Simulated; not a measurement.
Relaxed structure of CF4 on the (100) surface of GaN, its top face bare, its bottom face closed with H, one molecule per 33.3 Å² (the molecule's atoms stand last):

```
CELL_PARAMETERS angstrom
6.39313 0.00000 0.00000
0.00000 5.20857 0.00000
0.00000 0.00000 27.76518
ATOMIC_POSITIONS crystal
Ga 0.50000 0.00081 0.34085
Ga 0.00000 0.00081 0.34085
N 0.50000 0.62419 0.34085
N 0.00000 0.62419 0.34085
Ga 0.75000 0.50081 0.37409
Ga 0.25000 0.50081 0.37409
N 0.75000 0.12419 0.37409
N 0.25000 0.12419 0.37409
Ga 0.74994 0.00911 0.44112
Ga 0.25002 0.00911 0.44112
N 0.75007 0.62941 0.44009
N 0.25005 0.62941 0.44010
Ga 0.00004 0.50111 0.47234
Ga 0.50011 0.50108 0.47233
N 0.99995 0.12688 0.47447
N 0.49997 0.12685 0.47450
Ga 0.99995 0.00944 0.54425
Ga 0.49976 0.00933 0.54433
N 0.00019 0.63309 0.54093
N 0.50014 0.63305 0.54088
Ga 0.25027 0.47283 0.56406
Ga 0.75011 0.47308 0.56407
N 0.24974 0.12672 0.57426
N 0.74990 0.12695 0.57420
H 0.49998 0.09622 0.28683
H 0.00000 0.09623 0.28683
H 0.50000 0.55634 0.30623
H 0.00002 0.55635 0.30623
F 0.25171 0.04520 0.69588
C 0.19799 0.80193 0.68866
F 0.18907 0.67850 0.73081
F 0.01159 0.78956 0.66701
F 0.34192 0.68615 0.66062
```

Method: DFT PBE+D3(BJ), scalar-relativistic, plane waves, PAW. Plane waves to 420 eV, a k mesh through Γ of 3×3×1 on the computed 33-atom cell and Gaussian smearing (0.05 eV); no spin polarisation. The cell repeats along c with a dipole correction in the vacuum.

The slab and the molecular layer are also computed alone at these places.

Problem. How does the adsorption energy per molecule split into interaction and deformation?

Solution. E_ads = -0.220 eV: interaction of the rigid parts -0.203 eV, deformation of the slab +0.002 eV, deformation of the molecule with its lateral interactions -0.019 eV.

Problem. How much charge moves across the plane at z = 17.14 Å, midway between slab and molecule?

Solution. About 0.01 electrons a cell move down to the slab; half the integral of |Δρ| is 0.06 e.

Problem. How does the density difference (whole less rigid parts, positive where electrons gather), summed over the plane, run along c?

Solution. (z (Å), Δρ (e/Å)): (6.07, 0.000), (6.36, 0.000), (6.51, 0.000), (6.80, 0.000), (7.09, 0.000), (7.23, 0.000), (7.52, 0.000), (7.81, 0.000), (7.95, 0.000), (8.24, 0.000), (8.53, 0.000), (8.68, 0.000), (8.97, 0.000), (9.26, 0.000), (9.40, 0.000), (9.69, 0.000), (9.98, 0.000), (10.12, 0.000), (10.41, 0.000), (10.70, 0.000), (10.85, 0.000), (11.13, 0.000), (11.42, 0.000), (11.57, 0.000), (11.86, 0.000), (12.15, -0.001), (12.29, 0.000), (12.58, 0.000), (12.87, 0.001), (13.01, 0.000), (13.30, 0.000), (13.59, 0.001), (13.74, 0.001), (14.03, 0.002), (14.32, 0.001), (14.46, 0.001), (14.75, -0.001), (15.04, -0.003), (15.18, 0.002), (15.47, 0.008), (15.76, 0.006), (15.91, 0.002), (16.20, 0.005), (16.49, 0.007), (16.63, 0.008), (16.92, 0.009), (17.21, 0.011), (17.35, 0.013), (17.64, 0.013), (17.93, 0.001), (18.08, -0.009), (18.37, -0.008), (18.65, -0.023), (18.80, -0.026), (19.09, -0.014), (19.38, -0.011), (19.52, -0.003), (19.81, 0.002), (20.10, 0.001), (20.25, 0.002), (20.53, -0.001), (20.82, -0.002), (20.97, -0.002), (21.26, -0.001), (21.55, 0.000), (21.69, 0.000), (21.98, 0.000), (22.27, 0.000), (22.41, 0.000), (22.70, 0.000)

Wall times, where recorded: PBE+D3(BJ) cell relaxation (4 atoms), 4.7 s on 8 threads; PBE+D3(BJ) single point (3 runs, 5 to 33 atoms), 3.5 to 31 s each on 4 threads; PBE+D3(BJ) relaxation (4 runs, 5 to 33 atoms), 12 s to 17 min each on 4 threads. They ran on various Arm Neoverse and Intel Xeon processors. Launch command of the longest: `dft run input.yaml --threads 4 --pin off --max-ram 10240MiB --backend cpu --events-out ev --progress --plain --runs-dir out`. Each time covers all that its run computed. The hosts were shared with other jobs. The program was a development build.
